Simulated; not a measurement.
BiPd (NiAs type, P6_3/mmc), r²SCAN in a plane-wave PAW code, all energies at zero smearing, with the estimated change up to a 700 eV cutoff added, with one set of potentials and settings (totals compare only within such a set). Cell of 4 atoms (2 Bi, 2 Pd): -38794.829 eV.

```
element             reference phase  E (eV/atom)
-------  --------------------------  -----------
Bi        R-3m, 2 atoms in the cell  -12411.0586
Pd       Fm-3m, 1 atoms in the cell   -6985.7456
```

Formation energy per atom, worked out: (-38794.829 − 2×(-12411.0586) − 2×(-6985.7456))/4 = -0.305 eV/atom (-29 kJ per mol of atoms), at 0 K, without zero-point energy or fitted corrections.

The workflow started from an entry of the Crystallography Open Database (COD), which files this formula under 2 space groups. Whether it is the stable phase at ambient conditions was not checked. The r²SCAN relaxation kept the symmetry of its start; its stability against distortions is not shown here. The run is not spin-polarised. The references are the lowest solids computed at this level, not always the standard phases. Scalar-relativistic: spin–orbit coupling is off unless named, which matters more the heavier the elements.

Potentials: the later of the program's two PAW sets.
